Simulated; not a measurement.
**Energy ranking of PrSiGe structures**

Theory: DFT PBE, scalar-relativistic, plane waves, PAW, and for the lanthanide a 4f-in-core norm-conserving potential. All cells share a 660 eV cutoff and Γ-centred k meshes spaced at most about 0.3 Å⁻¹ (about 0.25 or finer for metals, 2π included). No spin polarisation.

The zero of energy is the elements' standard structures at the same level; no fitted shifts are applied.

Temperature and zero-point effects are left out. Only the structures computed here compete, so a lower one can exist.

Invented guesses were relaxed alike, and ends that match in structure were merged. ΔE counts from the first row. Coordination counts Ge atoms around Pr and Si (those within 1.25 times the shortest such distance or 1.15 times the sum of covalent radii, 1.27 where that leaves under three; the shortest distance is added where it exceeds 1.18 times the sum of covalent radii). The ends were matched against large subsets of the Crystallography Open Database and the Materials Project, so a missing match doesn't prove that a structure is unreported.

| # | reached from | type and space group | atoms | Å³/atom | coordination | ΔE (meV/atom) | gap on mesh (eV) | in databases |
| --- | --- | --- | --- | --- | --- | --- | --- | --- |
| 1 | KZnSb type (P-6m2) | P-6m2 (No. 187) | 3 | 22.4 | Pr 6, Si 3 | 0 | 0.00 | no match |
| 2 | random cell | P4_2/mmc (No. 131) | 6 | 25.6 | Pr 4, Si 4 from 3.0 Å | 279 | 0.00 | no match |
| 3 | BaAgSb type (P6_3/mmc) | P6_3/mmc (No. 194) | 6 | 23.0 | Pr 5, Si 6 from 3.3 Å | 388 | 0.00 | no match |
| 4 | YCoC type (P4/mmm) | P4/mmm (No. 123) | 3 | 28.1 | Pr 4, Si 2 | 575 | 0.00 | no match |

The lowest: Space group P-6m2 (No. 187), hexagonal, a = 4.312 Å, c = 4.173 Å. Pr is surrounded by 6 Ge at 3.25 Å and 6 Si at 3.25 Å; around Si lie 3 Ge at 2.49 Å and 6 Pr at 3.25 Å; Ge is surrounded by 3 Si at 2.49 Å and 6 Pr at 3.25 Å. Its energy over the elements is −0.55 eV/atom. A negative formation energy is needed for stability but isn't enough: competing phases decide. An observed structure of this formula, if there is one, may be missing.

```yaml
crystal:
  lattice:
    - [4.31245, 0.00000, 0.00000]
    - [-2.15623, 3.73469, 0.00000]
    - [0.00000, 0.00000, 4.17254]
  atoms:
    - { symbol: Pr, position: [0.00000, 0.00000, 0.00000] }
    - { symbol: Si, position: [0.66667, 0.33333, 0.50000] }
    - { symbol: Ge, position: [0.33333, 0.66667, 0.50000] }
```

The second: Space group P4_2/mmc (No. 131), tetragonal, a = 4.445 Å, c = 7.775 Å. Around Pr lie 4 Si at 2.95 Å and 4 Ge at 3.14 Å; around Si lie 4 Ge at 2.95 Å and 4 Pr at 2.95 Å; Ge has 4 Si at 2.95 Å and 4 Pr at 3.14 Å. The shortest distance is 2.49 Å (Si–Ge) in the first and 2.95 Å (Pr–Si and Si–Ge) in the second. Cells relaxed within their symmetry can be saddle points.

```yaml
crystal:
  lattice:
    - [4.44531, 0.00000, 0.00000]
    - [0.00000, 4.44531, 0.00000]
    - [0.00000, 0.00000, 7.77475]
  atoms:
    - { symbol: Pr, position: [0.50000, 0.50000, 0.25000] }
    - { symbol: Pr, position: [0.50000, 0.50000, 0.75000] }
    - { symbol: Si, position: [0.00000, 0.50000, 0.00000] }
    - { symbol: Si, position: [0.50000, 0.00000, 0.50000] }
    - { symbol: Ge, position: [0.00000, 0.00000, 0.25000] }
    - { symbol: Ge, position: [0.00000, 0.00000, 0.75000] }
```

Some candidate types were left out of the draw beforehand, so a known form may be missing.

The lanthanide is trivalent by construction, without f bands, f moments or other valences. The reference runs of the other elements, and any phases without the lanthanide, used 420 eV, which shifts energies against them by under 10 meV/atom. The lanthanide's reference is the lowest of its hcp, dhcp and fcc cells.
